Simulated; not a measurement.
**LuGaAu: what a change of scf.convergence.dr2_threshold, scf.max_iter does**

Level of theory: PBE, no spin polarisation, scalar-relativistic; plane waves to 420 eV (PAW set soft_2), k-mesh 8×8×6. These are the settings of the reference run.

Cell:

```yaml
crystal:
  lattice:
    - [5.18411, -2.23073, 0.01040]
    - [5.18411, 2.23073, 0.01040]
    - [-4.61021, 0.00000, 5.22180]
  atoms:
    - { symbol: Au, position: [0.82344, 0.82344, 0.28775] }
    - { symbol: Au, position: [0.17656, 0.17656, 0.71225] }
    - { symbol: Ga, position: [0.15830, 0.15830, 0.10795] }
    - { symbol: Ga, position: [0.84170, 0.84170, 0.89205] }
    - { symbol: Lu, position: [0.46336, 0.46336, 0.70403] }
    - { symbol: Lu, position: [0.53664, 0.53664, 0.29597] }
```

The reference run of this cell is solved again as a single point with these keys changed:

| key | reference run | changed run |
| --- | --- | --- |
| scf.convergence.dr2_threshold | not typed | -1e-06 |
| scf.max_iter | not typed | 60 |

Task: How far do the results move?

Result: It is refused before the calculation starts. Message: Error: invalid value for `scf.convergence.dr2_threshold`: must be finite and > 0; got -0.000001 eV
